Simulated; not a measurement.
## TiSi₂O₆ — field gradients at the nuclei

The cell is a Materials Project structure (computed, not necessarily an observed phase).

```cif
data_TiSi2O6
_symmetry_space_group_name_H-M 'C2/c'
_symmetry_Int_Tables_number 15
_cell_length_a 9.7564
_cell_length_b 8.8367
_cell_length_c 5.3656
_cell_angle_alpha 90.000
_cell_angle_beta 110.145
_cell_angle_gamma 90.000
loop_
_atom_site_label
_atom_site_type_symbol
_atom_site_symmetry_multiplicity
_atom_site_Wyckoff_symbol
_atom_site_fract_x
_atom_site_fract_y
_atom_site_fract_z
Ti Ti 4 e 0.5000 0.3896 0.7500
Si Si 8 f 0.2974 0.0827 0.7496
O7 O 8 f 0.1166 0.0689 0.6317
O9 O 8 f 0.3615 0.2556 0.7753
O10 O 8 f 0.3573 0.9903 0.5452
```

One atom of each set is listed; the run and its k-mesh use a cell of 18 atoms with edges of 6.58, 6.58, 5.37 Å.

Method: Kohn–Sham DFT, r2SCAN, plane waves and PAW, scalar-relativistic, 500 eV cutoff, Γ-centred 4×4×5 k-points, Fermi–Dirac smearing 0.02 eV.

Conventions: |V_zz| ≥ |V_yy| ≥ |V_xx|, η = (V_xx − V_yy)/V_zz, C_Q = eQV_zz/h. ν_Q = 3|C_Q|/[2I(2I − 1)].

⁴⁹Ti: I = 7/2, Q = 247.0 mb; 17O: I = 5/2, Q = -25.58 mb. Q values from Pyykkö, Mol. Phys. 116, 1328 (2018).

```csv
site,atoms,first shell,C_Q (MHz),η,ν_Q (MHz)
Ti,2,6 O at 1.84–2.17 Å,-13.0,0.48,0.926
O7,4,"1 Si at 1.66 Å, 2 Ti at 2.00–2.17 Å",-3.22,0.89,0.484
O9,4,"1 Si at 1.64 Å, 1 Ti at 1.84 Å, angle 150°",-3.73,0.05,0.559
O10,4,"2 Si at 1.62–1.63 Å, angle 140°",-5.76,0.14,0.864
```

At O9 and O10 V_zz runs parallel to the line that joins its two neighbours (within 5°) in each case.

Si has no stable isotope with a ground-state quadrupole moment in the table, so these sites are left out.

At this cell the r2SCAN pressure is -6 GPa, so with r2SCAN the cell would shrink if it were relaxed. The entry's cell may itself be off. The largest force is 0.4 eV/Å, so the atoms aren't at the calculated equilibrium and relaxing them would move these values.

The run took 100 s of wall time (100 s of CPU time) and 1.1 GiB at its peak, on 1 thread of Intel Xeon Platinum 8375C CPU @ 2.90GHz (Ice Lake) (x86_64; 16 cores open to the job, memory cap 2.5 GiB, no GPU), a shared host with a load of 1.0 a core.
